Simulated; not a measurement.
## From formation energies to a reaction energy: Hf2MgO

These are results of an electronic-structure code, DFT PBE, scalar-relativistic, plane waves, PAW, not measurements. All cells share a 420 eV cutoff and Γ-centred k meshes spaced at most about 0.3 Å⁻¹ (about 0.25 or finer for metals, 2π included). No spin polarisation.

Formation energies are uncorrected and refer to the elements' standard structures at the same level (O₂ as a molecule).

Temperature and zero-point effects are left out. Spin–orbit coupling, which can matter for Hf, is left out.

A trial structure of Hf2MgO (reached from: RbScO2 type (P6_3/mmc); relaxed: space group P6_3/mmc (No. 194), a = 3.064 Å, c = 16.766 Å) has a formation energy of -0.997 eV/atom. At its composition the lowest mixture among the elements and 6 reference phases computed alike (others may be missing) consists of these:

| phase | source | ΔE_f (eV/atom) |
| --- | --- | --- |
| Hf (solid) | element | -0.001 |
| MgO (Fm-3m) | Materials Project | -2.685 |

The lowest database cell of Hf (-0.001) lies slightly below the reference, hence the non-zero entry.

Q: Write the balanced decomposition and find its energy per atom, per formula unit and per mole of formula units.

A: Balancing Hf, Mg and O gives Hf2MgO → 2 Hf + MgO. The left side holds 4 atoms, and the products take 2/4 (Hf) and 2/4 (MgO) of them. The mixture therefore lies at 2/4 × (-0.001) + 2/4 × (-2.685) = -1.343 eV/atom. The reaction energy is -1.343 − (-0.997) = -0.346 eV/atom. Times 4 atoms that is -1.384 eV per Hf2MgO, and times 96.485 it is -134 kJ per mole of Hf2MgO. Decomposition is downhill, so the trial structure is unstable against this mixture.
